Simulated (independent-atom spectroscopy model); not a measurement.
Simulated ion backscattering from a thin film (Rutherford cross sections with L'Ecuyer screening, mean atomic weights, no energy loss or resonances); ideal resolution, and atoms about as light as the ion give no peak. Conditions: 0.3 MeV ¹H ions, scattering angle 170°.

Question: Which composition gives this spectrum?

```
energy (keV)  relative intensity
       225.4                 4.4
       254.5                 3.2
       282.2               100.0
```

In this model the signal per atom, relative to the largest, is 0.0546 for the peak at 225.4, 0.161 for the peak at 254.5, 1.00 for the peak at 282.2.

A. Mg₂Zn₃N₃
B. MgZn₅N₄
C. MgZn₂N₂
D. Mg₅ZnN₄

Answer: B. Assignments: 225.4 N, 254.5 Mg, 282.2 Zn. Intensity over signal per atom gives N 4.4/0.0546 ≈ 80, Mg 3.2/0.161 ≈ 20, Zn 100.0/1.00 ≈ 100, in the ratio 4 : 1 : 5.
